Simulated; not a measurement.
# Is this GaCu4 stable against decomposition?

Theory: DFT PBE, scalar-relativistic, plane waves, PAW. Settings: cutoff 420 eV, Γ-centred meshes spaced at most about 0.3 Å⁻¹, and about 0.25 Å⁻¹ or finer for metals (2π included), Gaussian smearing. No spin polarisation.

Formation energies are uncorrected and refer to the elements' standard structures at the same level.

All energies are static (0 K, no zero-point motion).

The competitors are the elements and 4 reference phases of this chemical system (from databases or known types: Ga2Cu, Ga4Cu9, GaCu3, GaCu4), relaxed at the same level; other known phases may be missing.

The candidate was reached from: random cell.

Space group Pmmm (No. 47). a = 2.470 Å, b = 4.756 Å, c = 9.024 Å, α = 90.00°, β = 90.00°, γ = 90.00°
```tsv
atom	site	symmetry	x	y	z
Ga	1g	mmm	0.0000	0.5000	0.5000
Cu	2r	mm2	0.0000	0.5000	0.2329
Cu	1c	mmm	0.0000	0.0000	0.5000
Cu	1f	mmm	0.5000	0.5000	0.0000
```

Question: Is it stable, and against what?

Answer: Not stable. Its formation energy is 0.615 eV/atom. The lowest competing mixture at this composition is this:

| phase | space group | source | share of atoms | ΔE_f (eV/atom) |
| --- | --- | --- | --- | --- |
| Cu | - | element | 0.2000 | -0.0001 |
| GaCu3 | P6_3/mmc (No. 194) | Materials Project | 0.8000 | -0.096 |

The lowest database cell of Cu (-0.0001) lies slightly below the reference, hence the non-zero entry.

The mixture lies at -0.077 eV/atom, and the candidate lies 0.69 eV/atom above it. The candidate matches no cell in the subsets of the Crystallography Open Database and the Materials Project at hand. A phase this far over the hull is unlikely to be made.
